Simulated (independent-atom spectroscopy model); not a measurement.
Model calculation of the specular X-ray reflectivity by Parratt recursion with Névot-Croce roughness and Henke factors; no beam divergence or background; θ is the grazing angle of incidence, not 2θ. Photon energy 8047.8 eV (λ = 1.5406 Å).

Q: A film of InP lies on SiO₂ (density 2.2 g/cm³, roughness 0.69 nm). What thickness, density and surface roughness give this curve?

(θ (°), log₁₀ R): (0.100, -0.03), (0.150, -0.04), (0.200, -0.07), (0.250, -0.14), (0.300, -0.39), (0.350, -1.38), (0.400, -1.38), (0.450, -1.54), (0.500, -2.26), (0.550, -2.29), (0.600, -2.13), (0.650, -2.45), (0.700, -3.05), (0.750, -2.82), (0.800, -2.72), (0.850, -3.02), (0.900, -3.51), (0.950, -3.30), (1.000, -3.19), (1.050, -3.43), (1.100, -3.86), (1.150, -3.72), (1.200, -3.59), (1.250, -3.77), (1.300, -4.13), (1.350, -4.09), (1.400, -3.95), (1.450, -4.07), (1.500, -4.37), (1.550, -4.42), (1.600, -4.29), (1.650, -4.35), (1.700, -4.59), (1.750, -4.70), (1.800, -4.61), (1.850, -4.63), (1.900, -4.80), (1.950, -4.94), (2.000, -4.90), (2.050, -4.90)

A: The curve was made with thickness 20.7 nm, density 4.49 g/cm³ and roughness 0.32 nm. In a fit the fringe spacing fixes the thickness, the fringe contrast, and the critical angle where the film's is the higher one, the density, and the decay at high angle the roughness. Three successive clear minima on this grid, from 1.55° to 1.95°, give λ/(2Δsin θ) ≈ 22 nm without a refraction correction.
